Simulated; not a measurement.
AgW:
```xyz
2
Lattice="2.6601 0.0000 0.0000 0.0000 2.6601 0.0000 0.0000 0.0000 4.4820" Properties=species:S:1:pos:R:3 pbc="T T T"
Ag     0.0000     0.0000     0.0000
W      1.3301     1.3301     2.2410
```

Relaxed with PBEsol. Special points in fractions of this cell's reciprocal vectors: Γ (0.000, 0.000, 0.000); X (0.000, 0.500, 0.000); M (0.500, 0.500, 0.000); Z (0.000, 0.000, 0.500); R (0.000, 0.500, 0.500); A (0.500, 0.500, 0.500).

Task: List the band energies nearest the Fermi level at these points for PBEsol in a plane-wave PAW code.

Result: In eV from the Fermi level; about four levels below and three above (degenerate sets whole), none deeper than 8.9 eV; points with the same levels are listed once.

```json
[
 {"k": "Γ", "below": "-3.46 -3.40 -2.64 -0.01", "above": "3.00 3.00 4.79"},
 {"k": "X", "below": "-4.42 -3.97 -3.51 -2.31", "above": "0.48 1.16 3.09"},
 {"k": "M", "below": "-6.48 -6.48 -6.40 -2.46 -2.20", "above": "0.24 0.24 2.10"},
 {"k": "Z", "below": "-4.16 -4.16 -3.70 -3.39 -1.74", "above": "2.26 2.26 4.76"},
 {"k": "R", "below": "-4.11 -2.86 -1.49 -0.60", "above": "0.22 1.50 1.99"},
 {"k": "A", "below": "-4.30 -2.49 -2.49 -2.46", "above": "1.12 7.36 7.65"}
]
```

Space group P4/mmm (L1₀ or tetragonal B2). The start of the workflow was typed in or built on a structure type; neither database checked (COD, Materials Project) lists it. Its standing as an ambient phase is unchecked. The cell was relaxed with PBEsol under the symmetry of its start. At this level the phase is mechanically unstable. No spin polarisation was allowed. Its formation energy is positive at this level, so the cell may be metastable or incomplete. Spin–orbit coupling is left out wherever it is not named.

Potentials: the earlier of the program's two PAW sets. The files were generated under PBE; for other functionals the program regenerates the frozen cores, and for LDA and PBEsol the local potential too.
